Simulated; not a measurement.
With LDA (plane waves, PAW), ZnS in the hexagonal phase (P6_3mc; Pearson symbol hP16) relaxes to a = 3.743 Å, c = 24.491 Å. Zn on 2a has 4 nearest neighbours from 2.29 Å (tetrahedral); Zn on 2b has 4 nearest neighbours from 2.29 Å (tetrahedral); Zn on 2b has 4 nearest neighbours from 2.29 Å (tetrahedral); Zn on 2b has 4 nearest neighbours from 2.29 Å (tetrahedral). Against the elements it lies at -81 kJ/mol-atom, with no fitted shifts.

The Kohn–Sham gap is 2.14 eV (direct). The valence maximum lies at Γ and the conduction minimum at Γ. The electron mass is 0.17 mₑ (isotropic).

An equation-of-state fit gives a bulk modulus of 86.3 GPa. The relaxed-ion elastic constants in GPa are C11 = 140, C12 = 67.0, C13 = 51.6, C33 = 158, C44 = 31.9. The elastic constants imply a Debye temperature near 368 K. The phonon dispersion is stable (no imaginary branch). Without the LO–TO term the highest mode at Γ lies at 348 cm⁻¹.

The workflow started from an entry of the Crystallography Open Database (COD). Its sites differ from those of the usual phase in this space group: another stacking or structure type. The LDA relaxation kept the symmetry of its start. The references are the lowest solids computed at this level, not always the standard phases.

Potentials: the later of the program's two PAW sets.
